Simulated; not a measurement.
Bulk modulus by a P(V) fit from LDA minus that from HSE06 (% of the latter), each on its own relaxed cell (plane waves, PAW; no spin–orbit coupling, no Hubbard U), by class (classes overlap):

```
class                                  phases  mean  median  mean absolute  10th percentile  90th percentile  share above zero (%)
-------------------------------------  ------  ----  ------  -------------  ---------------  ---------------  --------------------
halides                                    35    37      28             37               18               61                   100
sulfides, selenides and tellurides         19    10      12             10                4               17                    95
crystals with elements from indium on      36    22      14             22                3               60                    97
all crystals                              105    17      12             18                0               46                    89
```

Some cases that may be named, with their rank among the 105 from the lowest: SiO2, P4_12_12 (Si on 4a, O on 8b) -21 % (rank 1); AlN, rock salt -1 % (rank 3); CaS, rock salt 12 % (rank 53); CaO, rock salt 12 % (rank 54); AgBr, rock salt 64 % (rank 104); AgCl, rock salt 66 % (rank 105).

The phases are those computed here (of each formula those with measured values and the lowest at some level), not a balanced benchmark, and neither functional is the truth. Pairs that end in unlike spin orders or unlike minima (c/a over 6 % apart, 30 % for weakly bound crystals), magnets with 4f shells, solids of gases and phases set aside for tests are left out.

Not the usual ambient phase: AlN, rock salt; SiO2, P4_12_12 (cristobalite, metastable against quartz). All cells were relaxed under the symmetry of their starts (and spin orders); stability against distortions was not tested throughout. Named crystals with no word on spin ran without spin polarisation. Spin–orbit coupling is left out wherever it is not named.

Potentials: the later of the program's two PAW sets.

The program is a plane-wave DFT code.
